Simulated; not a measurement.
## Two-dimensional Bi$_{2}$NiSe$_{4}$, first-principles data

Bi2NiSe4:
```yaml
crystal:
  lattice:
    - [3.98469, 0.00000, 0.00000]
    - [-1.99235, 3.45085, 0.00000]
    - [0.00000, 0.00000, 46.00000]
  atoms:
    - { symbol: Se, position: [0.00000, 0.00000, 0.60710] }
    - { symbol: Bi, position: [0.66667, 0.33333, 0.42805] }
    - { symbol: Se, position: [0.66667, 0.33333, 0.52748] }
    - { symbol: Bi, position: [0.33333, 0.66667, 0.57195] }
    - { symbol: Se, position: [0.33333, 0.66667, 0.47252] }
    - { symbol: Ni, position: [0.00000, 0.00000, 0.50000] }
    - { symbol: Se, position: [0.00000, 0.00000, 0.39290] }
```
The run is spin-polarised; directions of the spins, atom by atom: 0 0 0 0 0 ↑ 0.
Free-standing layer in the xy plane with vacuum along z and no interaction between images.

Method: the unnamed program at the r²SCAN+D4 level (PAW). Lattice and atoms are relaxed at this level; other levels are named.

Structure:

```
Item                                        Result
-------------------------------------  -----------
In-plane lattice                       a = 3.985 Å
Distance between the outermost nuclei       9.85 Å
```

Electronic structure:

```
Quantity                                                                                                         Result
------------------------------------------------------------------------------  ---------------------------------------
Band gap                                                                                             0.87 eV (indirect)
Valence-band maximum                                                            on the K–Γ line, 52 % of the way from K
Conduction-band minimum                                                         on the Γ–M line, 68 % of the way from Γ
Ionisation potential (Kohn–Sham)                                                                                5.45 eV
Electron affinity (Kohn–Sham)                                                                                   4.58 eV
Electron effective mass, in the valley on the Γ–M line, 68 % of the way from Γ           0.54 along x, 1.1 along y (mₑ)
Hole effective mass, in the valley on the K–Γ line, 52 % of the way from K              0.31 along x, 0.67 along y (mₑ)
```

Magnetism:

```
Quantity                  Result
--------------  ----------------
Magnetic order     ferromagnetic
Net moment      0.29 μB per atom
```

Charges:

```
Item                                            Result
-------------  ---------------------------------------
Bader charges  Se -0.80 to -0.65, Bi +1.10, Ni +0.71 e
```

Space group P-3m1 (MnBi2Te4-type). The layer was typed in or built on a layer type; whether it exists free-standing was not checked. The cell was relaxed with r²SCAN+D4 under the symmetry of its start; its stability against distortions is not shown here. Magnetic state: ferromagnetic, the only order run, not a proven ground state. The cell computed holds one magnetic atom, so no antiferromagnetic order was within reach. Other orbital occupations within this spin state were not tried. No Hubbard U is applied. Scalar-relativistic: spin–orbit coupling is off unless named, which matters more the heavier the elements.

Potentials: the later of the program's two PAW sets.
